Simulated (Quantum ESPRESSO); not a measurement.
```
CELL_PARAMETERS angstrom
      0.00000     4.81064     4.81064
      4.81064     0.00000     4.81064
      4.81064     4.81064     0.00000
ATOMIC_POSITIONS crystal
  K  0.50000 0.50000 0.50000
  Cs 0.75000 0.75000 0.75000
  Cs 0.25000 0.25000 0.25000
  Y  0.00000 0.00000 0.00000
  F  0.77180 0.22820 0.22820
  F  0.22820 0.77180 0.77180
  F  0.22820 0.77180 0.22820
  F  0.77180 0.22820 0.77180
  F  0.22820 0.22820 0.77180
  F  0.77180 0.77180 0.22820
```
The geometry is a computed Materials Project entry, not a measured one. It is Cs2KYF6 in Fm-3m; whether this form has been observed was not checked. Stability against distortions was not tested. Forces on the atoms reach 0.15 eV/Å at this level. The run has no spin polarisation.

With PBE (a modified build of Quantum ESPRESSO; gradients by PAW reconstruction on its ground state; JTH PAW datasets, 22.5 Ha):

```
quantity        PBE
------------  -----
Vzz F (a.u.)  0.064
```

Cores are frozen. Against all-electron runs on small test molecules, this scheme's |Vzz| missed by −6 to +4 % (−29 % in KF) on F.

Q: What does the LDA, on its own JTH datasets and the same geometry, give?

A: 
| quantity | LDA | LDA − PBE |
|---|---|---|
| Vzz F (a.u.) | 0.054 | -0.010 |

As single numbers, gradients under 0.02 a.u. lie near what cutoff and mesh leave (some 0.003 a.u. in our sweeps).
